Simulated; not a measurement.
**Data sheet: C (DFT)**

C:
```xyz
12
Lattice="2.5077 0.0000 0.0000 -1.2539 2.1717 0.0000 0.0000 0.0000 12.3681" Properties=species:S:1:pos:R:3 pbc="T T T"
C      1.2539     0.7239     4.3897
C      0.0000     1.4478     7.9784
C      0.0000     1.4478    10.5738
C      1.2539     0.7239     1.7943
C      1.2539     0.7239     0.2569
C      0.0000     1.4478    12.1112
C      0.0000     1.4478     6.4409
C      1.2539     0.7239     5.9272
C      0.0000     0.0000     8.4952
C      0.0000     0.0000     3.8729
C      0.0000     0.0000     2.3112
C      0.0000     0.0000    10.0569
```

Space group P6_3/mmc (No. 194); conventional cell a = 2.508 Å, b = 2.508 Å, c = 12.368 Å, α = 90.00°, β = 90.00°, γ = 120.00°.

Method: DFT-PBEsol with PAW potentials. Structure relaxed to zero pressure with the same functional. Other levels are named where they apply.

Cell and energy:

| Quantity | Value |
|---|---|
| Volume per atom | 5.61 Å³ |
| Density | 3.55 g/cm³ |

Electronic structure:

| Item | Value |
|---|---|
| Band gap | 4.33 eV (indirect) |
| Valence-band maximum | at Γ |
| Conduction-band minimum | on the Γ–M line, 74 % of the way from Γ (6 equivalent valleys) |
| Smallest direct gap on the standard path | 5.36 eV |
| Electron effective mass | 0.23, 0.74, 1.4 mₑ (principal values) |
| Hole effective mass, band 1 of 2 at the edge | 0.80 along x, 0.68 along z (mₑ) |
| Hole effective mass, band 2 of 2 at the edge | 0.28 along x, 0.68 along z (mₑ) |
| HSE06 gap on the PBEsol cell | 5.62 eV |

Mechanics:

| Quantity | Result |
|---|---|
| Bulk modulus (Birch–Murnaghan fit) | 450 GPa |
| Pressure derivative B′ | 3.7 |
| Elastic constants (relaxed ions, GPa) | C11 = 1190, C12 = 108, C13 = 50.7, C33 = 1260, C44 = 487 |
| Mechanical stability | stable (all eigenvalues of C positive) |
| Hill bulk and shear moduli | 450 and 529 GPa |
| Young's modulus | 1140 GPa |
| Poisson's ratio | 0.08 |
| Debye temperature from the elastic constants | 2230 K |

Dielectric response:

| Item | Result |
|---|---|
| Electronic dielectric constant ε∞ (DFPT) | 5.81 (xx = yy), 5.97 (zz) |

Phonons:

| Property | Value |
|---|---|
| Highest zone-centre frequency | 1317 cm⁻¹ |
| Zone-centre stability | no imaginary mode at Γ |
| Dynamical stability on the path | stable (no imaginary branch) |
| Zero-point energy | 180.8 meV/atom |
| Vibrational entropy at 300 K | 2.5 J/(K·mol of atoms) |

The workflow started from a Materials Project entry (that database holds measured and hypothetical structures alike). Its sites differ from those of the usual phase in this space group: another stacking or structure type. The cell was relaxed with PBEsol under the symmetry of its start.

Potentials: the earlier of the program's two PAW sets. The files were generated under PBE; for other functionals the program regenerates the frozen cores, and for LDA and PBEsol the local potential too.
